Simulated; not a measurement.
Crystals of one structure type (rock salt), relaxed and computed with r²SCAN in a plane-wave PAW code.

```csv
crystal,a (Å),ΔH_f (eV/atom),B₀ by P(V) fit (GPa),spin order and moments (μB)
MnGe,[?],[?],[?],[?]
GeMo,5.112,0.48,169,not spin-polarised
GePd,5.166,-0.06,120,not spin-polarised
GeW,5.122,0.94,185,not spin-polarised
```

Some entries are withheld; supply them.


- MnGe, a (Å): 5.102
- MnGe, ΔH_f (eV/atom): 0.04
- MnGe, B₀ by P(V) fit (GPa): 79.1
- MnGe, spin order and moments (μB): ferromagnetic; net 1.58 per atom; largest site about 3.7

Spin orders computed, not proven ground states: MnGe, rock salt ferromagnetic. Constructed cells (a structure type filled with these elements, in neither database checked): MnGe, rock salt; GeMo, rock salt; GePd, rock salt; GeW, rock salt. Unstable at this level: GeMo, rock salt; GePd, rock salt; GeW, rock salt. All cells were relaxed under the symmetry of their starts (and spin orders); stability against distortions was not tested throughout. Rows with no word on spin ran without spin polarisation. Spin–orbit coupling is left out wherever it is not named.

Potentials: the later of the program's two PAW sets.

Formation energies count from the lowest solids of the elements computed at the same level, not from gases.

The manganese reference at this level is an antiferromagnetic Cmcm phase, not α-Mn (plain r²SCAN puts it about 0.13 eV/atom below the α-Mn state found).
